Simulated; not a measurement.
Te$_{2}$Ru (Pnnm), relaxed with PBE (plane waves, PAW): a = 5.3476 Å, b = 6.4667 Å, c = 4.0676 Å, α = β = γ = 90.00°.

- gap (eV) = 0.28
- ΔH_f (eV/atom) = -0.31

Q: The same phase is relaxed and computed with r²SCAN in the same code. What are the cell and these values now?

A: a = 5.3337 Å, b = 6.4410 Å, c = 4.0392 Å, α = 90.00°, β = 90.00°, γ = 90.00°.

- gap (eV) = 0.52
- ΔH_f (eV/atom) = -0.40

Standing as an ambient phase not checked: Te2Ru, Pnnm (Te on 4g, Ru on 2a). All cells were relaxed under the symmetry of their starts (and spin orders); stability against distortions was not tested throughout. Rows with no word on spin ran without spin polarisation. Scalar-relativistic: spin–orbit coupling is off unless named, which matters more the heavier the elements.

Potentials: the later of the program's two PAW sets.

The program is a plane-wave DFT code.

Formation energies count from the lowest solids of the elements computed at the same level, not from gases.
